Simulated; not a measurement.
Input, command and steps of a relaxation.

```yaml
crystal:
  lattice:
    - [1.4108007627, 0.8145262001, 8.5929870504]
    - [-1.4108007627, 0.8145262001, 8.5929870504]
    - [0.0, -1.6290524003, 8.5929870504]
  atoms:
    - { symbol: Al, position: [0.3753434785, 0.3753434785, 0.3753434785] }
    - { symbol: Al, position: [0.6246565215, 0.6246565215, 0.6246565215] }
    - { symbol: Ag, position: [0.8775516222, 0.8775516222, 0.8775516222] }
    - { symbol: Ag, position: [0.1224483778, 0.1224483778, 0.1224483778] }
basis:
  ecutwfc: 420
kpoints:
  mp_grid: { grid: [18, 18, 18] }
hamiltonian:
  xc: pbesol
scf:
  occupations: { method: gaussian, width: 0.1 }
output:
  forces: true
  stress: true
  eigenvalues: true
  write_density: true
  write_potential: true
  elf: true
  volumetric_format: npy
relax:
  adjacent_minimum: "off"
  f_tol: 0.008
  max_steps: 50
  cell: { stress_tol: 0.08, p_target: 12.0 }
```

```bash
dft run input.yaml --threads 1 --pin off --max-ram 2560MiB --backend cpu --events-out ev --progress --plain --runs-dir out
```

Theory: DFT PBEsol, scalar-relativistic, plane waves, PAW.

Of 5 frames 4 are shown, positions in Å and forces in eV/Å; the SCF threshold varies from step to step. Steps run on the plane waves of an earlier cell, with a Pulay correction in the pressure. The basis is chosen afresh for the last frame, the zero of the energies, and at times for earlier ones too; energy and pressure can step there, also at an unchanged geometry. Where two frames share a geometry here, they differ by under 2 meV/atom and 0.3 GPa. The relaxation lowers the enthalpy F + PV at the target pressure, so the free energy itself can rise.

```xyz
4
Lattice="1.4108 0.8145 8.5930 -1.4108 0.8145 8.5930 0.0000 -1.6291 8.5930" Properties=species:S:1:pos:R:3:forces:R:3 pbc="T T T" step=1 free_energy_over_end_meV_per_atom=5.01 pressure_GPa=12.81
Al    0.0000    0.0000    9.6760    0.0000    0.0000   -0.1047
Al    0.0000    0.0000   16.1030    0.0000    0.0000    0.1047
Ag    0.0000    0.0000   22.6224    0.0000    0.0000    0.0070
Ag    0.0000    0.0000    3.1566    0.0000    0.0000   -0.0070
4
Lattice="1.4122 0.8153 8.6395 -1.4122 0.8153 8.6395 0.0000 -1.6307 8.6395" Properties=species:S:1:pos:R:3:forces:R:3 pbc="T T T" step=2 free_energy_over_end_meV_per_atom=-3.45 pressure_GPa=11.46
Al    0.0000    0.0000    9.7187    0.0000    0.0000    0.0009
Al    0.0000    0.0000   16.1999    0.0000    0.0000   -0.0009
Ag    0.0000    0.0000   22.7540    0.0000    0.0000   -0.0853
Ag    0.0000    0.0000    3.1645    0.0000    0.0000    0.0853
4
Lattice="1.4107 0.8145 8.6314 -1.4107 0.8145 8.6314 0.0000 -1.6289 8.6314" Properties=species:S:1:pos:R:3:forces:R:3 pbc="T T T" step=3 free_energy_over_end_meV_per_atom=-0.30 pressure_GPa=11.97
Al    0.0000    0.0000    9.7116    0.0000    0.0000   -0.0098
Al    0.0000    0.0000   16.1826    0.0000    0.0000    0.0098
Ag    0.0000    0.0000   22.7270    0.0000    0.0000   -0.0183
Ag    0.0000    0.0000    3.1672    0.0000    0.0000    0.0183
4
Lattice="1.4102 0.8142 8.6347 -1.4102 0.8142 8.6347 0.0000 -1.6284 8.6347" Properties=species:S:1:pos:R:3:forces:R:3 pbc="T T T" step=5 free_energy_over_end_meV_per_atom=0.00 pressure_GPa=12.01
Al    0.0000    0.0000    9.7150    0.0000    0.0000   -0.0022
Al    0.0000    0.0000   16.1890    0.0000    0.0000    0.0022
Ag    0.0000    0.0000   22.7344    0.0000    0.0000   -0.0014
Ag    0.0000    0.0000    3.1696    0.0000    0.0000    0.0014
```

It took 2.2 min on 1 thread of Intel(R) Xeon(R) 6975P-C (Granite Rapids), with other jobs on the host, peak memory 0.93 GiB.